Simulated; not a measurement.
The relaxed structure here is a generated cell of SiW: the first start was made by placing the elements on the sites of a structure type, and the end was not matched to a known phase here, so it may be hypothetical.

One stationary structure of SiW. Computed with r2SCAN (plane waves to 500 eV, PAW, scalar-relativistic).

```
CELL_PARAMETERS angstrom
      1.53619    -4.42117     0.00000
      1.53619     4.42117     0.00000
      0.00000     0.00000     4.15615
ATOMIC_POSITIONS crystal
  Si 0.58514 0.41486 0.25000
  Si 0.41486 0.58514 0.75000
  W  0.86127 0.13873 0.25000
  W  0.13873 0.86127 0.75000
```

Q: Find the space group and the Wyckoff positions (tolerance 0.01 Å).

A: Space group Cmcm (No. 63); a = 3.0724 Å, b = 8.8423 Å, c = 4.1562 Å, α = β = γ = 90.00°

```tsv
atom	site	symmetry	x	y	z
Si	4c	m2m	0.0000	0.4149	0.2500
W	4c	m2m	0.0000	0.1387	0.2500
```

Q: Give the shortest distances between elements (the closest pairs, up to four, under 3.6 Å).

A: Si–W 2.44 Å; Si–Si 2.57 Å; W–W 3.07 Å.

Volume per atom: 14.11 Å³
Band gap: zero (metallic)
Density of states at the Fermi level: about 0.33 states/eV/atom (0.05 eV Fermi–Dirac broadening, 16×16×11 k-mesh)

No spin polarisation in the result.

The run could not lose the symmetry of its start: the end is stationary, and may be a saddle point rather than a minimum.
